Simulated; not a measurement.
Ta2C (P4/nmm), relaxed and computed with several functionals (plane waves, PAW).

```json
[
 {"functional": "r²SCAN", "a (Å)": "3.502", "c (Å)": "6.510", "V (Å³/atom)": "13.30", "ΔH_f (eV/atom)": "0.33"},
 {"functional": "PBEsol", "a (Å)": "3.485", "c (Å)": "6.467", "V (Å³/atom)": "13.09", "ΔH_f (eV/atom)": "0.31"},
 {"functional": "PBE", "a (Å)": "3.524", "c (Å)": "6.520", "V (Å³/atom)": "13.50", "ΔH_f (eV/atom)": "0.38"}
]
```

Constructed cells (a structure type filled with these elements, in neither database checked): Ta2C, P4/nmm (Ta on 2a, Ta on 2c, C on 2c). All cells were relaxed under the symmetry of their starts (and spin orders); stability against distortions was not tested throughout. Rows with no word on spin ran without spin polarisation. Spin–orbit coupling is left out wherever it is not named.

Potentials: the earlier of the program's two PAW sets. The files were generated under PBE; for other functionals the program regenerates the frozen cores, and for LDA and PBEsol the local potential too.

The program is a plane-wave DFT code.

Formation energies count from the lowest solids of the elements computed at the same level, not from gases.
